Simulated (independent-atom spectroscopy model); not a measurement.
X-ray reflectivity of CeO₂ / PbS / MoSe₂ / Al₂O₃

Calculated: specular X-ray reflectivity by Parratt recursion with Névot-Croce roughness and Henke factors; no beam divergence or background; θ is the grazing angle of incidence, not 2θ. Photon energy 8047.8 eV; layers from the top.

```tsv
layer	density (g/cm³)	thickness (nm)	roughness of its top (nm)
CeO₂	6.44	14.2	0.56
PbS	6.72	2.1	0.54
MoSe₂	6.04	34.8	0.58
Al₂O₃	3.95	substrate	0.56
```

| θ (°) | log₁₀ R |
| --- | --- |
| 0.07 | -0.03 |
| 0.09 | -0.03 |
| 0.11 | -0.04 |
| 0.13 | -0.05 |
| 0.15 | -0.06 |
| 0.17 | -0.07 |
| 0.19 | -0.08 |
| 0.21 | -0.10 |
| 0.23 | -0.11 |
| 0.25 | -0.13 |
| 0.27 | -0.16 |
| 0.29 | -0.20 |
| 0.31 | -0.26 |
| 0.33 | -0.42 |
| 0.35 | -0.56 |
| 0.37 | -0.80 |
| 0.39 | -0.87 |
| 0.41 | -1.13 |
| 0.43 | -1.34 |
| 0.45 | -1.37 |
| 0.47 | -1.67 |
| 0.49 | -1.73 |
| 0.51 | -1.66 |
| 0.53 | -1.85 |
| 0.55 | -1.98 |
| 0.57 | -1.87 |
| 0.59 | -1.96 |
| 0.61 | -2.23 |
| 0.63 | -2.25 |
| 0.65 | -2.19 |
| 0.67 | -2.38 |
| 0.69 | -2.64 |
| 0.71 | -2.52 |
| 0.73 | -2.47 |
| 0.75 | -2.67 |
| 0.77 | -2.82 |
| 0.79 | -2.67 |
| 0.81 | -2.65 |
| 0.83 | -2.86 |
| 0.85 | -3.03 |
| 0.87 | -2.89 |
| 0.89 | -2.89 |
| 0.91 | -3.12 |
| 0.93 | -3.29 |
| 0.95 | -3.13 |
| 0.97 | -3.10 |
| 0.99 | -3.31 |
| 1.01 | -3.47 |
| 1.03 | -3.31 |
| 1.05 | -3.26 |
| 1.07 | -3.46 |
| 1.09 | -3.67 |
| 1.11 | -3.53 |
| 1.13 | -3.46 |
| 1.15 | -3.63 |
| 1.17 | -3.87 |
| 1.19 | -3.73 |
| 1.21 | -3.62 |
| 1.23 | -3.75 |
| 1.25 | -3.99 |

The reflectivity stays below one half from 0.33° on. Away from its ends the grid shows 10 minima deeper than 0.02 in log₁₀ R, and log₁₀ R is -4.0 at 1.25°.
